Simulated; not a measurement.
CdI2 (CdI2 type)

```
CELL_PARAMETERS angstrom
      4.24651     0.00000     0.00000
     -2.12326     3.67759     0.00000
      0.00000     0.00000     6.89622
ATOMIC_POSITIONS crystal
  Cd 0.00000 0.00000 0.00000
  I  0.33333 0.66667 0.24938
  I  0.66667 0.33333 0.75062
```

The slice is a (1 -1 0 0) plane (indices of the conventional cell) through the point (0.667, 0.333, 0.751) (fractional), spanned by u = [110] and v = [001] in vectors of this cell: u (4.25 Å) and v (6.90 Å, at 90° to u). It covers one period; positions are fractions (u, v).

Calculation: r2SCAN+rVV10 (plane waves to 500 eV, PAW, scalar-relativistic). k mesh 9×9×5. These are valence fields of a PAW run, semicore shells included where kept as valence: close to a nucleus they are smooth pseudo fields. CdI2 was relaxed with its symmetry unable to fall. Spin-orbit coupling is left out, though I is heavy.

Q: Predict the map of the electron localisation function (ELF) on the slice.

A: 
```
|xxxx668899884400004488998866xx|
|556677889988330000338899887766|
|888888999977220000227799998888|
|999999997733000000003377999999|
|999988663300000000000033668899|
|665533110000000000000000113355|
|110000000000113333110000000000|
|000000001133667777663311000000|
|000000113377889999887733110000|
|000000226688999999998866220000|
|000000336688999999998866330000|
|000000337788999999998877330000|
|000000336688999999998866330000|
|000000225577888888887755220000|
|000000113344555555554433110000|
|000000001122222222222211000000|
|000000000011111111111100000000|
|443322111111111111111111112233|
|887766442211111111111122446677|
|888888885522111111112255888888|
|777788998844111111114488998877|
|445577889977221111227799887755|
|xxxx557799884400004488997755xx|
|xxxx557788884400004488887755xx|
```
Scale: ten equal steps from 0.01 (start of '0') to 0.80 (end of '9'), in the order '0123456789'. Values: electron localisation function (ELF). The map has 15 points along u (two characters each, u = 0 at the left) and 24 along v (v = 0 in the bottom row). Points within 0.5 Å of a nucleus are blanked (x), as the pseudised field means little there.
